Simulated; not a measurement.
Sc₄N₃O:
```xyz
8
Lattice="4.4468 0.0000 0.0000 0.0000 4.4468 0.0000 0.0000 0.0000 4.4468" Properties=species:S:1:pos:R:3 pbc="T T T"
Sc     0.0000     2.2234     2.2234
Sc     0.0000     0.0000     0.0000
Sc     2.2234     2.2234     0.0000
Sc     2.2234     0.0000     2.2234
O      2.2234     2.2234     2.2234
N      2.2234     0.0000     0.0000
N      0.0000     2.2234     0.0000
N      0.0000     0.0000     2.2234
```

Relaxed with PBEsol.

Decompose the optical modes at the zone centre into irreducible representations, and say which are infrared and Raman allowed.

Point group m-3m: Γ_opt = 5T1u + 2T2u. Infrared: T1u. Raman: none.

Assign frequencies (DFPT, plane-wave PAW PBEsol).

T2u 266, T1u 273, T1u 338, T1u 426, T2u 443, T1u 446, T1u 523 cm⁻¹.

Space group Pm-3m. The start of the workflow was typed in or built on a structure type; neither database checked (COD, Materials Project) lists it. Whether it is the stable phase at ambient conditions was not checked. The cell was relaxed with PBEsol under the symmetry of its start; its stability against distortions is not shown here. The run is not spin-polarised. With an odd number of electrons in the cell and no spin polarisation, the count alone makes it a metal. As this level gives no gap, phonon frequencies hold no LO–TO term and depend on the k-mesh and smearing (Fermi–Dirac, 0.1 eV here).

Potentials: the earlier of the program's two PAW sets. The files were generated under PBE; for other functionals the program regenerates the frozen cores, and for LDA and PBEsol the local potential too.
